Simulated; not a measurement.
A comparison from first-principles data. An acoustic mirror alternates quarter-wave layers of high and low impedance; the larger the ratio, the fewer layers.

The reference row is bcc W. Each row is paired with the reference. Frequency 3.5 GHz, 3 pairs, polycrystalline averages.

Computed with a plane-wave PAW program. density: r²SCAN, relaxed cell; longitudinal speed: r²SCAN, elastic tensor, Hill average.

Runs started from generated or typed cells of the structure named: fcc Ir; diamond; fcc Ni; fcc Au; hcp Ti; Si; hcp Hf; fcc Rh; fcc Al; fcc Pd; bcc W; bcc Mo. Of the phases: diamond is metastable against graphite at zero pressure. Over 15 meV/atom above the lowest phase of their formula at hand: hcp Ti (17 meV/atom, r²SCAN). Magnetic states: fcc Ni ferromagnetic, the lowest of the collinear orders tried. Functionals of the SCAN family are commonly reported to give itinerant 3d magnets too large moments. Spin–orbit coupling is left out unless named.

Working rules: Z = ρ v_l; layer = v_l/4f; ratio = larger Z over smaller Z; isolation ≈ 20 × 3 × log₁₀(ratio), up to a constant set by the substrate.

```csv
crystal,density (g/cm³),v_l (km/s),impedance (MRayl),quarter wave (nm),impedance ratio,isolation (dB)
fcc Ir,22.47,5.57,125.16,398,1.235,6
diamond,3.54,18.29,64.75,1310,1.566,12
fcc Ni,9.26,6.25,57.88,446,1.752,15
fcc Au,18.65,3.08,57.44,220,1.765,15
hcp Ti,4.59,6.25,?,?,?,?
Si (diamond type),2.31,9.03,?,?,?,?
hcp Hf,13.26,3.78,50.12,270,2.023,18
fcc Rh,12.46,6.32,78.75,451,1.287,7
fcc Al,2.82,7.26,20.47,519,4.953,42
fcc Pd,11.85,4.58,54.27,327,1.868,16
"bcc W, reference",19.20,5.28,101.38,377,1.000,0
bcc Mo,10.19,6.58,67.05,470,1.512,11
```

### Question
Complete the blanks.

### Answer

- Si: Z = 2.31 × 9.03 = 20.86 MRayl; quarter wave: 9.03 km/s/(4 × 3.5 GHz) = 645 nm; impedance ratio: larger of 20.86/101.38 and its inverse = 4.860; isolation: 20 × 3 × log₁₀(4.860) = 41 dB.
- hcp Ti: Z = 4.59 × 6.25 = 28.69 MRayl; quarter wave: 6.25 km/s/(4 × 3.5 GHz) = 446 nm; impedance ratio: larger of 28.69/101.38 and its inverse = 3.534; isolation: 20 × 3 × log₁₀(3.534) = 33 dB.

Ranking by impedance ratio, highest first: fcc Al (4.953 ± 0.16) ≈ Si (4.860 ± 0.15), hcp Ti (3.534 ± 0.11), hcp Hf (2.023 ± 0.064), fcc Pd (1.868 ± 0.059), fcc Au (1.765 ± 0.056) ≈ fcc Ni (1.752 ± 0.055), diamond (1.566 ± 0.050) ≈ bcc Mo (1.512 ± 0.048), fcc Rh (1.287 ± 0.041) ≈ fcc Ir (1.235 ± 0.039). The ± follows from allowances picked for this note (density 1 %, longitudinal speed 3 %), carried to first order and added in quadrature, each row's own inputs moving alone; ≈ joins neighbours closer than their two ± added in quadrature.

Sputtered films are textured or amorphous and softer than these crystals; shear waves need a mirror of their own. Where several phases of a formula are at hand, those over 0.1 eV/atom above the lowest were not drawn (by r²SCAN where it compared them, else by the largest value; a layered or molecular lowest phase counts only with a dispersion term); other phases could lie lower still. Rows are a sample by related chemistry or structure, familiar materials first, kept where one row at least reaches a ratio of 2.5. Limits of the draw: impedance over 8 MRayl; for moduli and speeds, an anisotropy index under 2.5, no layered crystals; no unfamiliar magnets, and cubic perovskites only if shown or known to be stable. As a rule kept out of such tables: 4f compounds, open-shell compounds run without a Hubbard term, cells found unstable in the tests at hand, cells close to a higher symmetry, and runs set to a pressure or over 12 % in volume from the crystal's fullest run.
